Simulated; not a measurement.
Crystals of one structure type (hcp (Mg type)), relaxed and computed with PBEsol (plane waves, PAW).

```tsv
crystal	a (Å)	V (Å³/atom)	spin order and moments (μB)
Mg	3.189	22.49	not spin-polarised
Sc	3.277	23.63	not spin-polarised
Co	2.456	10.36	ferromagnetic; net 1.56 per atom; largest site about 1.6
Y	3.600	31.30	not spin-polarised
Tc	2.724	14.00	not spin-polarised
Lu	3.443	27.45	not spin-polarised
Os	2.729	13.89	not spin-polarised
Tl	___	___	not spin-polarised
```

Question: Fill in the missing entries.

Answer: 
- Tl, a (Å): 3.461
- Tl, V (Å³/atom): 28.59

Spin orders computed, not proven ground states: Co, hcp (Mg type) ferromagnetic. All cells were relaxed under the symmetry of their starts (and spin orders); stability against distortions was not tested throughout. Rows with no word on spin ran without spin polarisation. Spin–orbit coupling is left out wherever it is not named.

Potentials: the earlier of the program's two PAW sets. The files were generated under PBE; for other functionals the program regenerates the frozen cores, and for LDA and PBEsol the local potential too.
